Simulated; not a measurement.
Q: Each is relaxed and computed with plane-wave PAW PBEsol. Which is the only metal?
A. Si3N4, Fd-3m (Si on 16c, Si on 8b, N on 32e)
B. Si2Ni, fluorite or antifluorite type
C. SiBCN, P3m1 (B on 1b, Si on 1c, C on 1b, N on 1c)
D. SiCO4, I-4 (Si on 2a, C on 2c, O on 8g)

A: B, Si2Ni, fluorite or antifluorite type. Si2Ni: metal; Si3N4: gap 3.29 eV (indirect); SiCO4: gap 6.96 eV (indirect); SiBCN: gap 2.40 eV (indirect). Typed or built starts, not in the databases checked: SiCO4, I-4 (Si on 2a, C on 2c, O on 8g); SiBCN, P3m1 (B on 1b, Si on 1c, C on 1b, N on 1c). All cells were relaxed under the symmetry of their starts (and spin orders); stability against distortions was not tested throughout. Rows with no word on spin ran without spin polarisation.

Potentials: the earlier of the program's two PAW sets. The files were generated under PBE; for other functionals the program regenerates the frozen cores, and for LDA and PBEsol the local potential too.
